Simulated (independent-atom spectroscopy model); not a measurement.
X-ray reflectivity of InSb / LiF / Co / GaAs

Simulated: specular X-ray reflectivity by Parratt recursion with Névot-Croce roughness and Henke factors; no beam divergence or background; θ is the grazing angle of incidence, not 2θ. Photon energy 10000 eV; layers from the top.

```
layer  density (g/cm³)  thickness (nm)  roughness of its top (nm)
 InSb             5.36            5.71                       0.21
  LiF             2.59            2.95                       0.62
   Co             7.99            2.34                       0.23
 GaAs             5.32       substrate                        0.2
```

(θ (°), log₁₀ R): (0.100, -0.03), (0.150, -0.05), (0.200, -0.08), (0.250, -0.44), (0.300, -1.47), (0.350, -2.03), (0.400, -1.53), (0.450, -1.41), (0.500, -1.49), (0.550, -1.71), (0.600, -2.10), (0.650, -2.64), (0.700, -2.80), (0.750, -2.52), (0.800, -2.39), (0.850, -2.42), (0.900, -2.61), (0.950, -2.97), (1.000, -3.66), (1.050, -4.59), (1.100, -3.70), (1.150, -3.41), (1.200, -3.39), (1.250, -3.54), (1.300, -3.88), (1.350, -4.52), (1.400, -5.42), (1.450, -4.74), (1.500, -4.44), (1.550, -4.36), (1.600, -4.33), (1.650, -4.30), (1.700, -4.27), (1.750, -4.33), (1.800, -4.53), (1.850, -5.02), (1.900, -6.33), (1.950, -5.10), (2.000, -4.58), (2.050, -4.38), (2.100, -4.36), (2.150, -4.49), (2.200, -4.82), (2.250, -5.45), (2.300, -5.56), (2.350, -5.01), (2.400, -4.76), (2.450, -4.71), (2.500, -4.82), (2.550, -5.12), (2.600, -5.72), (2.650, -6.80), (2.700, -5.80), (2.750, -5.43), (2.800, -5.35), (2.850, -5.43), (2.900, -5.65), (2.950, -5.98), (3.000, -6.26), (3.050, -6.35)

The reflectivity stays below one half from 0.25° on. Away from its ends the grid shows 7 minima deeper than 0.02 in log₁₀ R, and log₁₀ R is -6.3 at 3.05°.
